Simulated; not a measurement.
P (simple cubic, Pm-3m) at seven volumes, DFT-r²SCAN+D4 with PAW potentials, scaled uniformly. One row is withheld.

```json
[
 {"V (Å³/atom)": "12.924", "P (GPa)": "15.16"},
 {"V (Å³/atom)": "13.351", "P (GPa)": "9.06"},
 {"V (Å³/atom)": "13.777", "P (GPa)": "4.34"},
 {"V (Å³/atom)": "14.203", "P (GPa)": "0.00"},
 {"V (Å³/atom)": "14.629", "P (GPa)": "-3.65"},
 {"V (Å³/atom)": "15.055", "P (GPa)": "?"},
 {"V (Å³/atom)": "15.481", "P (GPa)": "-8.72"}
]
```

Task: Fit the shown pressures and predict the withheld one.

Result: P = (3/2)B₀(x^(7/2) − x^(5/2))[1 + (3/4)(B′ − 4)(x − 1)] with x = (V₀/V)^(2/3). Least squares on the six rows gives V₀ = 14.202 Å³/atom, B₀ = 127 GPa, B′ = 5.06. At V = 15.055, x = 0.9619 and P = -6.39 GPa. The run itself gave -6.74 GPa.

This is a known high-pressure phase of the composition, computed here at zero pressure and temperature. The r²SCAN+D4 relaxation started from a trigonal, selenium-type chain structure and did not keep it, but moved to a rhombohedral cell (R-3m) close to simple cubic, while the series above uses the exactly cubic cell; phonons of the cubic cell on a 5×5×5 q-mesh show no instability, but this mesh leaves out the zone-boundary point R, where a distortion towards the rhombohedral A7 structure would appear, so stability at zero pressure isn't settled. The volume moved by -29 % from the start of the relaxation.

Potentials: the later of the program's two PAW sets.
